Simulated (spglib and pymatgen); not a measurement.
# CaTiO₃: a form to analyse

This cell was written in a non-standard basis with a shifted origin.

```
CELL_PARAMETERS angstrom
      3.18737    -1.11415    -1.93063
     -3.14500    -2.57291    -3.70744
      1.46494     3.58610     0.34904
ATOMIC_POSITIONS crystal
  Ca 0.00146 0.46231 0.14108
  O  0.50146 0.46231 0.64108
  O  0.00146 0.96231 0.14108
  O  0.50146 0.96231 0.64108
  Ti 0.50146 0.96231 0.14108
```

Task: Reduce this cell to its standard setting and name the space group.

Result: Cubic, point group m-3m, Pearson symbol cP5, cubic perovskite structure; the primitive cell holds 5 atoms. Sites, in one of the equivalent choices of origin:

Space group Pm-3m (No. 221); a = 3.889 Å, b = 3.889 Å, c = 3.889 Å, α = 90.00°, β = 90.00°, γ = 90.00°

| atom | site | symmetry | x | y | z |
|---|---|---|---|---|---|
| Ca | 1b | m-3m | 0.5000 | 0.5000 | 0.5000 |
| Ti | 1a | m-3m | 0.0000 | 0.0000 | 0.0000 |
| O | 3d | 4/mm.m | 0.0000 | 0.0000 | 0.5000 |

Coordinates from mp-5827 of the Materials Project (computed, not measured). Worked out with spglib and pymatgen to 0.01 Å.
